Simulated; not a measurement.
Input:

Input:
```yaml
crystal:
  lattice:
    - [0.0, 2.5642963878, 2.5642963878]
    - [2.5642963878, 0.0, 2.5642963878]
    - [2.5642963878, 2.5642963878, 0.0]
  atoms:
    - { symbol: Be, position: [0.0, 0.0, 0.0] }
    - { symbol: Se, position: [0.75, 0.75, 0.75] }
kpoints:
  mp_grid: { grid: [9, 9, 9] }
hamiltonian:
  xc: pbesol
  pseudopotentials: { paw: { folder: ./paw }, kind: paw }
scf:
  occupations: { method: fixed }
dielectric: { raman: true }
```

Output (shortened):

```
Pseudopotential: Be, paw, valence charge 2
Pseudopotential: Se, paw, valence charge 16
Functional definition: PBEsol
Crystal: 2 atoms, lattice volume = 33.724 Å³
Basis set: ecut = 420 eV, 645 PW (Γ), exchange–correlation on 50×50×50 points (8 copies of the dense FFT grid, shifted against one another)
Bands: 13, of which v1, the nominal top of the filled ones, is band 9 counted from 1 (8 counted from 0)
Symmetry: 24 space group operations
k-points: 125 of 729 (irreducible under 4 space group operations, time reversal used)
SCF iter   1: F=—  HF=-5516.300522 eV  |F-HF|=—  |Δ(HF+E_count)|=         —  Δρ=3.74e-2  dr2=4.33e-1  ethr=3.10e-3  ⟨swp⟩=4.9  Hψ=8459  notcnv=0  defer=212
preconditioner: auto → none
SCF iter   2: F=—  HF=-5516.183485 eV  |F-HF|=—  |Δ(HF+E_count)|=   1.17e-1  Δρ=1.60e-2  dr2=6.37e-2  ethr=2.40e-3  ⟨swp⟩=2.0  Hψ=2897  notcnv=0  defer=225
SCF iter   3: F=—  HF=-5516.170720 eV  |F-HF|=—  |Δ(HF+E_count)|=   1.28e-2  Δρ=1.92e-3  dr2=8.94e-4  ethr=3.54e-4  ⟨swp⟩=2.8  Hψ=2339  notcnv=0  defer=236
SCF iter   4: F=—  HF=-5516.170524 eV  |F-HF|=—  |Δ(HF+E_count)|=   1.96e-4  Δρ=8.32e-4  dr2=1.25e-4  ethr=4.97e-6  ⟨swp⟩=2.0  Hψ=3010  notcnv=0  defer=240
SCF iter   5: F=—  HF=-5516.170500 eV  |F-HF|=—  |Δ(HF+E_count)|=   2.41e-5  Δρ=1.81e-4  dr2=4.98e-6  ethr=6.92e-7  ⟨swp⟩=2.7  Hψ=2843  notcnv=0  defer=229
SCF iter   6: F=—  HF=-5516.170499 eV  |F-HF|=—  |Δ(HF+E_count)|=   4.26e-7  Δρ=2.26e-5  dr2=1.07e-7  ethr=2.76e-8  ⟨swp⟩=2.2  Hψ=2605  notcnv=0
SCF iter   7: F=—  HF=-5516.170499 eV  |F-HF|=—  |Δ(HF+E_count)|=   3.47e-8  Δρ=2.79e-6  dr2=1.71e-9  ethr=5.95e-10  ⟨swp⟩=2.0  Hψ=2748  notcnv=0
SCF iter   8: F=-5516.170499 eV  HF=-5516.170499 eV  |F-HF|=5.46e-12  |Δ(HF+E_count)|=   1.83e-9  Δρ=2.09e-7  dr2=7.55e-12  ethr=1.00e-12  ⟨swp⟩=4.0  Hψ=6274  notcnv=0
SCF 1 converged in 8 iterations: F = -5516.170499 eV  dr2 = 7.55e-12
NSCF: frozen V_eff on 6 k-points
DFPT response loops at Γ: preconditioner auto → none (the input reference at scf.mixing.eps_inf says where Resta's filter doesn't serve); β = 0.50 …
── the response to a field inside a basis, on 10×10×10 k-points: an SCF that follows is theirs, and a resumed run solves both again ──
Crystal: 2 atoms, lattice volume = 33.724 Å³
Bands: 10, of which v1, the nominal top of the filled ones, is band 9 counted from 1 (8 counted from 0)
k-points: 110
SCF iter   1: F=—  HF=-5516.169275 eV  |F-HF|=—  |Δ(HF+E_count)|=         —  Δρ=9.10e-5  dr2=6.36e-7  ethr=1.00e-1
preconditioner: auto → none
SCF iter   2: F=—  HF=-5516.169276 eV  |F-HF|=—  |Δ(HF+E_count)|=   8.41e-7  Δρ=4.88e-5  dr2=2.28e-7  ethr=3.53e-9
SCF iter   3: F=—  HF=-5516.169277 eV  |F-HF|=—  |Δ(HF+E_count)|=   4.16e-7  Δρ=1.27e-5  dr2=2.37e-8  ethr=1.27e-9
SCF iter   4: F=—  HF=-5516.169277 eV  |F-HF|=—  |Δ(HF+E_count)|=   1.80e-8  Δρ=1.95e-6  dr2=3.79e-10  ethr=1.32e-10
SCF iter   5: F=-5516.169277 eV  HF=-5516.169277 eV  |F-HF|=2.27e-11  |Δ(HF+E_count)|=  9.74e-10  Δρ=2.37e-7  dr2=9.44e-12  ethr=2.10e-12
SCF 1 converged in 5 iterations: F = -5516.169277 eV  dr2 = 9.44e-12
DFPT response loops at Γ: mixed as the last ones told, above
DFPT response loops at Γ: mixed as the last ones told, above
SCF converged after 8 iterations
Free energy (F): -5516.170499 eV
Harris-Foulkes:  -5516.170499 eV  (|F-HF|=5.46e-12)
Internal energy: -5516.170499 eV  (E = F + TS)
E sigma→0 (E₀):  -5516.170499 eV
Fermi energy:    6.708522 eV
--- Per-component energies (eV) ---
  E_band       = -389.317607
  E_kinetic    = 131.823310
  E_local      = -2742.771299  (includes V_loc(G=0)·N_el)
  E_nonlocal   = -349.351000
  E_hartree    = 1436.369961
  E_xc         = -104.929098
  E_vxc        = -111.280536  (∫ρ·V_xc dr)
  E_paw        = -2142.788110  (= ΣΔE_a)
  E_vpaw       = -190.477701  (= ΣTr[D̂ρ^β])
  E_aug_tail   = -0.000362  (compensation charges beyond the density's cutoff)
  E_ewald      = -1745.541884
  E_core_change = 1.017983  (= ΣΔE_core)
  E_smearing   =  0.000000  (= −TS)
  E_closure    = 0.000000  (closes the sum)
  Σ components = -5516.170499   (vs F -5516.170499, Δ=0.00e0)
  [band-id]    e_kinetic+e_local+e_nonlocal+2·e_hartree+e_vxc+e_vpaw+e_augmentation_tail = -389.317666   (vs E_band -389.317607, Δ=-5.91e-5)
--- Band table (eV; the first three rows and the last of 125) ---
  k-point 0: bands = ["-40.0418", "-40.0418", "-40.0418", "-40.0354", "-40.0354", "-7.1789", "6.7085", "6.7085", "6.7085", "10.9946", "11.6993", "11.6993", "11.6993"]
  k-point 1: bands = ["-40.0418", "-40.0417", "-40.0417", "-40.0354", "-40.0354", "-7.0551", "5.5953", "6.5345", "6.5345", "11.2152", "11.9876", "11.9876", "12.6104"]
  k-point 2: bands = ["-40.0416", "-40.0415", "-40.0415", "-40.0353", "-40.0353", "-6.7096", "3.7001", "6.1667", "6.1667", "11.1674", "12.5081", "12.5081", "14.5584"]
  k-point 124: bands = ["-40.0412", "-40.0410", "-40.0405", "-40.0354", "-40.0351", "-5.6457", "2.0250", "3.2033", "4.8475", "12.1807", "12.9375", "14.3223", "16.1284"]
--- Dielectric response (ions clamped): 3 representative field directions + reference, inside a basis on a mesh of 1000 k-points (Σ response iterations 18) ---
  ε∞ (high-frequency dielectric tensor):
        6.112438     0.000000     0.000000
        0.000000     6.112438     0.000000
        0.000000     0.000000     6.112438
  Born effective charges Z* (e; rows j = field, columns β = displacement):
    site 0:
         1.52953    0.00000    0.00000
         0.00000    1.52953    0.00000
         0.00000    0.00000    1.52953
    site 1:
        -1.52953    0.00000    0.00000
         0.00000   -1.52953    0.00000
         0.00000    0.00000   -1.52953
  Z* charge neutrality: 2.483e-4 e pre-enforcement
  solved inside a basis spanned on kpoints, on 10×10×10 k-points transformed towards the longest dipole …
  Raman tensors (in the event stream and the table raman_tensors.tsv) …
```

Cost: around 3 core-minutes (rough) on shared cores.

Space group F-43m (zinc blende). Symmetry was held in the PBEsol relaxation. Scalar-relativistic: spin–orbit coupling is off unless named, which matters more the heavier the elements.

Potentials: the earlier of the program's two PAW sets. The files were generated under PBE; for other functionals the program regenerates the frozen cores, and for LDA and PBEsol the local potential too.

The program is a plane-wave DFT code.
